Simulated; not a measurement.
One crystal and one scan (energy over volume and axial ratio) at two levels, r2SCAN (plane waves to 500 eV, PAW, scalar-relativistic) and PBE (plane waves to 420 eV, PAW, scalar-relativistic), each from its own relaxed cell and on its own mesh. The cell shown is that of r2SCAN.

CoPdO2 (usually written PdCoO2; delafossite type, space group R-3m)

```
CoPdO2
1.0
    1.41288     0.81572     5.91810
   -1.41288     0.81572     5.91810
    0.00000    -1.63145     5.91810
Pd Co O
1 1 2
Direct
  0.00000   0.00000   0.00000
  0.50000   0.50000   0.50000
  0.11264   0.11264   0.11264
  0.88736   0.88736   0.88736
```

The relaxed cell is deformed in two ways at once: its volume V is scaled, and at that volume it is stretched along z (the c axis of the conventional cell) so that c/a changes. Fractional atomic positions are held.

The energy includes the smearing's −TS. CoPdO2 is run without spin polarisation and with no Hubbard U. The starting cell was built from the delafossite prototype, the structure in which this metallic oxide is known. CoPdO2 was relaxed with its symmetry unable to fall. As the atoms are clamped, bonds stretch with the cell, which overstates energies and stresses. With partly filled bands, the response to shear is sensitive to the k mesh, so small differences along c/a are uncertain. Percentages come from the unrounded values. Both scans cover V/V₀ from 0.920 to 1.080 and (c/a)/(c/a)₀ from 0.920 to 1.080.

Results of r2SCAN:

| Item | Value |
|---|---|
| Lattice constant a (Å) | 2.826 |
| Lattice constant c (Å) | 17.75 |
| Relaxed volume (Å³/atom) | 10.23 |
| Modulus against c/a change at fixed volume, (3/4V)·∂²E/∂(ln c/a)² (fit, atoms clamped) (GPa) | 206 |

**Question.** What does PBE give for the same quantities?

**Answer.** 
| quantity | PBE | r2SCAN − PBE |
|---|---|---|
| Lattice constant a (Å) | 2.862 | -0.036 (-1.3 %) |
| Lattice constant c (Å) | 17.83 | -0.08 (-0.4 %) |
| Relaxed volume (Å³/atom) | 10.54 | -0.31 (-2.9 %) |
| Modulus against c/a change at fixed volume, (3/4V)·∂²E/∂(ln c/a)² (fit, atoms clamped) (GPa) | 170 | +36 (+21 %) |

r2SCAN gives the higher value for: modulus against c/a change at fixed volume. r2SCAN gives the lower value for: lattice constant a; lattice constant c; relaxed volume. Neither level is exact: the differences show how much the result hangs on the functional.

(A scan under strain: stresses follow from slopes of the energy per volume, elastic moduli from its curvatures.)
